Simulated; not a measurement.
CdI₂:
```
CELL_PARAMETERS angstrom
      4.26461     0.00000     0.00000
     -2.13231     3.69326     0.00000
      0.00000     0.00000    20.94993
ATOMIC_POSITIONS crystal
  Cd 0.66667 0.33333 0.33310
  Cd 0.33333 0.66667 0.66690
  Cd 0.00000 0.00000 0.00000
  I  0.33333 0.66667 0.08196
  I  0.66667 0.33333 0.91804
  I  0.33333 0.66667 0.41505
  I  0.66667 0.33333 0.58495
  I  0.00000 0.00000 0.25113
  I  0.00000 0.00000 0.74887
```

Plane-wave PAW r²SCAN+D4 gives a gap of 2.67 eV without spin–orbit coupling, maximum off the standard path, at k = (0.000, 0.125, 0.203) in fractions of the reciprocal vectors, minimum at M.

Question: What happens when spin–orbit coupling is switched on?

Answer: The gap falls by 0.30 eV, to 2.37 eV; maximum at A, minimum at M.

Question: Give the electron effective mass with spin–orbit coupling.

Answer: 0.35, 0.56, 1.7 mₑ (principal values).

Question: Give the hole effective mass with spin–orbit coupling.

Answer: 0.49, 0.49, 3.7 mₑ (principal values).

Space group P-3m1. The first step of the workflow began from a Materials Project structure, measured or hypothetical; the Crystallography Open Database files this formula in space group No. 164, but the cells were not matched. Whether it is the stable phase at ambient conditions was not checked. The cell was relaxed with r²SCAN+D4 under the symmetry of its start; its stability against distortions is not shown here.

Potentials: the later of the program's two PAW sets.
